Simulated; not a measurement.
Input for the program (plane-wave DFT, PAW):

```yaml
crystal:
  lattice:
    - [1.7901508185, 1.033544057, 3.2730939665]
    - [-1.7901508185, 1.033544057, 3.2730939665]
    - [0.0, -2.0670881138, 3.2730939665]
  atoms:
    - { symbol: "N", position: [0.22909841, 0.22909841, 0.22909841] }
    - { symbol: As, position: [0.77089959, 0.77089959, 0.77089959] }
basis:
  ecutwfc: 420
kpoints:
  mp_grid: { grid: [15, 15, 15] }
hamiltonian:
  xc: pbe
scf:
  occupations: { method: gaussian, width: 0.1 }
output:
  forces: true
  stress: true
  eigenvalues: true
```

It can be run as
```bash
dft run input.yaml --threads 1 --pin off --backend cpu --events-out ev --progress --plain --runs-dir out  # memory cap (--max-ram) not shown
```

These are results of an electronic-structure code, DFT PBE, scalar-relativistic, plane waves, PAW, not measurements.

From the run's log, abridged:

```
Pseudopotentials: kind: paw
Pseudopotential: N, paw, valence charge 5, recommended cutoff 420 eV (normal)
Pseudopotential: As, paw, valence charge 15, recommended cutoff 420 eV (normal)
Functional definition: PBE
Crystal: 2 atoms, lattice volume = 36.335 Å³
Basis set: ecut = 420 eV, 719 PW (Γ), exchange–correlation on 54×54×54 points (8 copies of the dense FFT grid, shifted against one another)
Bands: 14, of which v1, the nominal top of the filled ones, is band 10 counted from 1 (9 counted from 0)
Symmetry: 6 space group operations
Space group: R3m (ITA 160), of the structure as read, at distance tolerance 3.3e-5 Å
k-points: 344 of 3375 (time reversal used)
Initial density: superposition of atomic densities (neutral atoms: chi_scale 0, normalization atom), corrected by the library's trained network
Initial wavefunctions: pseudopotential atomic-orbital guess
Functional: x = pbe(κ = 0.804, μ = 0.21951497), c = pbe(β = 0.06672455)
SCF iter   1: F=—  HF=-5237.259861 eV  |F-HF|=—  |Δ(HF+E_count)|=         —  Δρ=3.87e-3  dr2=7.51e-3  ethr=1.77e-3  ⟨swp⟩=5.0  Hψ=25123  notcnv=0
SCF iter   2: F=—  HF=-5237.259294 eV  |F-HF|=—  |Δ(HF+E_count)|=   5.68e-4  Δρ=2.26e-3  dr2=2.77e-3  ethr=3.75e-5  ⟨swp⟩=1.0  Hψ=7571  notcnv=0
SCF iter   3: F=—  HF=-5237.259228 eV  |F-HF|=—  |Δ(HF+E_count)|=   6.58e-5  Δρ=3.49e-4  dr2=3.82e-5  ethr=1.38e-5  ⟨swp⟩=1.5  Hψ=5494  notcnv=0
SCF iter   4: F=—  HF=-5237.259237 eV  |F-HF|=—  |Δ(HF+E_count)|=   9.16e-6  Δρ=1.82e-4  dr2=1.20e-5  ethr=1.91e-7  ⟨swp⟩=2.1  Hψ=7939  notcnv=0
SCF iter   5: F=—  HF=-5237.259249 eV  |F-HF|=—  |Δ(HF+E_count)|=   1.15e-5  Δρ=7.20e-5  dr2=1.54e-6  ethr=5.99e-8  ⟨swp⟩=3.0  Hψ=8282  notcnv=0
SCF iter   6: F=—  HF=-5237.259250 eV  |F-HF|=—  |Δ(HF+E_count)|=   1.19e-6  Δρ=2.97e-5  dr2=2.46e-7  ethr=7.71e-9  ⟨swp⟩=2.0  Hψ=8117  notcnv=0
SCF iter   7: F=-5237.259250 eV  HF=-5237.259250 eV  |F-HF|=1.07e-8  |Δ(HF+E_count)|=   2.46e-7  Δρ=9.30e-6  dr2=3.18e-8  ethr=5.00e-10  ⟨swp⟩=5.0  Hψ=20567  notcnv=0
SCF 1 converged in 7 iterations: F = -5237.259250 eV  dr2 = 3.18e-8
SCF converged after 7 iterations
Free energy (F): -5237.259250 eV
Harris-Foulkes:  -5237.259250 eV  (|F-HF|=1.07e-8)
Internal energy: -5237.258253 eV  (E = F + TS)
E sigma→0 (E₀):  -5237.258752 eV
Entropy (-TS):   -0.000997 eV (-0.499 meV/atom)
Fermi energy:    6.513433 eV
--- Per-component energies (eV) ---
  E_band       = -293.071495
  E_kinetic    = 216.216474
  E_local      = -1957.232170  (includes V_loc(G=0)·N_el)
  E_nonlocal   = -624.797893
  E_hartree    = 1002.169108
  E_xc         = -134.053292
  E_vxc        = -148.398043  (∫ρ·V_xc dr)
  E_paw        = -1959.431596  (= ΣΔE_a)
  E_vpaw       = 216.803746  (= ΣTr[D̂ρ^β])
  E_aug_tail   = 0.000087  (compensation charges beyond the density's cutoff)
  E_ewald      = -1780.128971
  E_smearing   = -0.000997  (= −TS)
--- Forces (eV/Å), atoms counted from 1 ---
  atom   1  N      0.00000000     0.00000000    -2.28879598
  atom   2  As     0.00000000     0.00000000     2.28880563
--- Stress (GPa, compression-positive) ---
      -25.642188       0.000000       0.000000
        0.000000     -25.642188       0.000000
        0.000000       0.000000     -21.496627
  P = ⅓ Tr σ = -24.2603 GPa (-242.603 kbar)
--- Band table (eV; the first three rows and the last of 344) ---
  k-point 0: bands = ["-29.9242", "-29.9242", "-29.9031", "-29.9021", "-29.9021", "-8.1805", "-1.1087", "4.8935", "5.1430", "5.1430", "9.3069", "10.0762", "10.0762", "16.1275"]
  k-point 1: bands = ["-29.9242", "-29.9241", "-29.9030", "-29.9021", "-29.9021", "-8.1295", "-1.1951", "4.9083", "5.1251", "5.1254", "9.2758", "9.8902", "10.0105", "16.0462"]
  k-point 2: bands = ["-29.9242", "-29.9236", "-29.9028", "-29.9022", "-29.9022", "-7.9786", "-1.4462", "4.8946", "5.0756", "5.1401", "9.0898", "9.5018", "9.8281", "15.6954"]
  k-point 343: bands = ["-29.9242", "-29.9240", "-29.9022", "-29.9014", "-29.9014", "-6.9993", "-3.4027", "4.6428", "5.2669", "6.2627", "7.2414", "8.6690", "8.9215", "16.1032"]
```

The run converged.

The PBE single point behind this (2 atoms in its input) took 9.8 s on one thread (processor not recorded). The program was a development build.
